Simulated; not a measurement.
Q: Li (9R (Sm type), R-3m) is relaxed with PBE+D3(BJ) (plane waves, PAW). What lattice parameters of the conventional cell result?

A: a = 2.956 Å, c = 21.713 Å.

Q: Give the free coordinates with the occupied sites.

A: In one choice of origin and axes:

```tsv
atom	site	symmetry	x	y	z
Li	6c	3m	0.0000	0.0000	0.2222
Li	3a	-3m	0.0000	0.0000	0.0000
```

The first step of the workflow began from a Materials Project structure, measured or hypothetical; the Crystallography Open Database files this formula in space group No. 166, but the cells were not matched. It is not the phase usual at ambient conditions (space group No. 229). Symmetry was held in the PBE+D3(BJ) relaxation; whether a distortion lowers the energy is not shown. The pairwise dispersion correction was not fitted to metals. Axis ratios of metals converge slowly with the k-mesh, so a and c are less sure than the volume.

Potentials: the later of the program's two PAW sets.
